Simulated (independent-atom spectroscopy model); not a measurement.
# X-ray reflectivity of Fe / GaAs

Calculated: specular X-ray reflectivity by Parratt recursion with Névot-Croce roughness and Henke factors; no beam divergence or background; θ is the grazing angle of incidence, not 2θ. Photon energy 6930.3 eV; layers from the top.

```csv
layer,density (g/cm³),thickness (nm),roughness of its top (nm)
Fe,6.9,6.48,0.27
GaAs,5.32,substrate,0.72
```

(θ (°), log₁₀ R): (0.100, -0.01), (0.150, -0.01), (0.200, -0.01), (0.250, -0.02), (0.300, -0.03), (0.350, -0.07), (0.400, -0.51), (0.450, -0.81), (0.500, -1.07), (0.550, -1.31), (0.600, -1.55), (0.650, -1.78), (0.700, -2.01), (0.750, -2.24), (0.800, -2.43), (0.850, -2.59), (0.900, -2.70), (0.950, -2.78), (1.000, -2.83), (1.050, -2.87), (1.100, -2.92), (1.150, -2.97), (1.200, -3.04), (1.250, -3.12), (1.300, -3.21), (1.350, -3.31), (1.400, -3.41), (1.450, -3.52), (1.500, -3.62), (1.550, -3.71), (1.600, -3.78), (1.650, -3.84), (1.700, -3.89), (1.750, -3.92), (1.800, -3.96), (1.850, -3.99), (1.900, -4.03), (1.950, -4.08), (2.000, -4.13), (2.050, -4.19), (2.100, -4.25), (2.150, -4.32), (2.200, -4.38), (2.250, -4.44), (2.300, -4.50), (2.350, -4.56), (2.400, -4.61), (2.450, -4.65), (2.500, -4.69), (2.550, -4.73)

The reflectivity stays below one half from 0.4° on. Away from its ends the grid shows no minima deeper than 0.02 in log₁₀ R, and log₁₀ R is -4.7 at 2.55°.
